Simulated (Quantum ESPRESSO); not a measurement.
pw.x input (Quantum ESPRESSO 7.5; PBEsol, PseudoDojo standard norm-conserving files, fully relativistic):

```
&CONTROL
  calculation = 'scf'
  pseudo_dir = './pseudo'
  outdir = './out'
  tprnfor = .true.
  tstress = .true.
/
&SYSTEM
  ibrav = 0
  nat = 3
  ntyp = 2
  ecutwfc = 102.0
  ecutrho = 408.0
  occupations = 'smearing'
  smearing = 'fd'
  degauss = 0.002
  nbnd = 40
  noncolin = .true.
  lspinorb = .true.
  assume_isolated = '2D'
/
&ELECTRONS
  conv_thr = 3e-10
/
ATOMIC_SPECIES
Br 79.9040 Br.upf
Cd 112.4140 Cd.upf
CELL_PARAMETERS angstrom
  3.970114847366   0.000000000000   0.000000000000
 -1.985057423683   3.438220313761   0.000000000000
  0.000000000000   0.000000000000  16.100000000000
ATOMIC_POSITIONS crystal
Br   0.666666667000   0.333333333000   0.096378936800
Br   0.333333333667   0.666666666333  -0.096378936800
Cd   0.000000000333   0.000000000000   0.000000000000
K_POINTS automatic
12 12 1 0 0 0
```

End of the output:

```
     total energy              =    -412.71422564 Ry
     estimated scf accuracy    <       0.00000018 Ry
     total energy              =    -412.71422570 Ry
     estimated scf accuracy    <       0.00000003 Ry
     total energy              =    -412.71422571 Ry
     estimated scf accuracy    <          6.3E-09 Ry
[...]
     the Fermi energy is    -5.6685 ev
!    total energy              =    -412.71422571 Ry
     estimated scf accuracy    <          1.3E-10 Ry
     smearing contrib. (-TS)   =       0.00000000 Ry
     internal energy E=F+TS    =    -412.71422571 Ry
     The total energy is F=E-TS. E is the sum of the following terms:
     one-electron contribution =   -1788.42868411 Ry
     hartree contribution      =     887.50808805 Ry
     xc contribution           =     -67.91492357 Ry
     ewald contribution        =     556.12129392 Ry
     convergence has been achieved in   9 iterations
     Forces acting on atoms (cartesian axes, Ry/au):
     atom    1 type  1   force =    -0.00000000   -0.00000000    0.00056847
     atom    2 type  1   force =    -0.00000000   -0.00000000   -0.00056847
     atom    3 type  2   force =     0.00000000    0.00000000    0.00000000
     Total force =     0.000804     Total SCF correction =     0.000035
```
In a gapped system the printed Fermi energy is only some level inside the gap.

Geometry relaxed with PBEsol.
